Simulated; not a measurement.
# Deforming CdPt

```
CELL_PARAMETERS angstrom
2.98546 0.00000 0.00000
0.00000 2.98546 0.00000
0.00000 0.00000 3.84605
ATOMIC_POSITIONS crystal
Cd 0.00000 0.00000 0.00000
Pt 0.50000 0.50000 0.50000
```

Atom numbers follow the list: Cd1, Pt2.

The conventional cell has a = 2.985 Å, b = 2.985 Å, c = 3.846 Å, α = 90.00°, β = 90.00°, γ = 90.00°. Cd (atom 1) has 8 Pt at 2.86 Å and 4 Cd at 2.99 Å as nearest neighbours. Pt (atom 2) has 8 Cd at 2.86 Å and 4 Pt at 2.99 Å as nearest neighbours.

Structure from Materials Project entry mp-1194 (possibly hypothetical), not relaxed further.

Spin–orbit coupling is left out, though it moves levels of the heavy atoms by tenths of an eV or more.

These are results of an electronic-structure code, DFT, LDA, all-electron LAPW, scalar-relativistic, not measurements.

Sampling and basis: a Γ-centred 11×11×9 k mesh, Fermi–Dirac smearing of 0.03 eV, basis error target 0.25 meV/atom, no spin polarisation.

The unchanged cell is at -9.23 GPa.

In a metal, stresses and small energies carry noise from the k mesh.

x, y and z are the Cartesian axes of the cell as listed; fractional coordinates follow a strain, and an engineering shear is twice the off-diagonal strain component.

With this change (z strained by +1.5 % at fixed volume), what becomes of the energy and stress?

Energy change under 1 meV/atom; stress change (xx, yy, zz, yz, xz, xy) 0.17, 0.17, -0.69, 0.00, 0.00, 0.00 GPa, compression positive.

With z strained by +3 % at fixed volume: energy change +2 meV/atom; stress change (xx, yy, zz, yz, xz, xy) 0.60, 0.60, -1.71, 0.00, 0.00, 0.00 GPa, compression positive.

With this change (atom 2 (Pt) moved by (0.0000, 0.0000, 0.1200) Å), what becomes of the energy and stress and forces?

Energy change +23 meV/atom; stress change (xx, yy, zz, yz, xz, xy) 1.29, 1.29, 1.00, 0.00, 0.00, 0.00 GPa, compression positive; change of the force on Pt2 (0.000, 0.000, -0.766) eV/Å.

What force constant does this one finite step give for Pt2 along its displacement (all its periodic images move with it)?

k = −ΔF·u/|u|² = 6.39 eV/Å², so the force pulls the atom back.

Time and hardware: 4 timed runs behind this (inputs of 2 atoms) took 94 s to 3.2 min of wall time each, on one thread of Arm Neoverse N1 (where recorded). Launch command: `dft run input.yaml --threads 1 --pin off --max-ram 2048MiB --backend cpu --events-out ev --progress --plain --runs-dir out`. Some hosts were shared, and the program was a development build.
